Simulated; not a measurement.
Input and command of a calculation (plane waves; scalar-relativistic PAW potentials unless the input names others):

```yaml
crystal:
  lattice:
    - [3.1408770487, 0.0, 0.0]
    - [0.0, 3.1408770487, 0.0]
    - [0.0, 0.0, 4.42383794]
  atoms:
    - { symbol: Al, position: [0.5, 0.5, 0.5] }
    - { symbol: Ga, position: [0.0, 0.0, 0.0] }
    - { symbol: "N", position: [0.5, 0.0, 0.7834744227] }
    - { symbol: "N", position: [0.0, 0.5, 0.26173519] }
basis:
  ecutwfc: "30 meV"
kpoints:
  mp_grid: { grid: [10, 10, 6] }
hamiltonian:
  xc: pbe
scf:
  occupations: { method: gaussian, width: 0.05 }
  max_iter: 80
output:
  forces: true
  eigenvalues: true
  stress: true
```

```bash
dft run input.yaml --threads 1 --pin off --max-ram 2560MiB --backend cpu --events-out ev --progress --plain --runs-dir out
```

What will the program do with this input?

The program refuses it, because of a cutoff in the wrong unit (basis.ecutwfc: 420 → "30 meV"). With the sound run's settings it is accepted.

Abridged log:
```
Error: inconsistent input (basis.ecutwfc, kpoints): the smallest per-k basis holds n_pw = 0 plane waves (k-point 1, counted from 0 among those solved) but the deck needs at least 14 band(s) per channel, and no run solves more bands than the smallest per-k basis has plane waves; raise basis.ecutwfc until the smallest per-k basis, which caps the automatic band count, holds at least 14 plane waves
```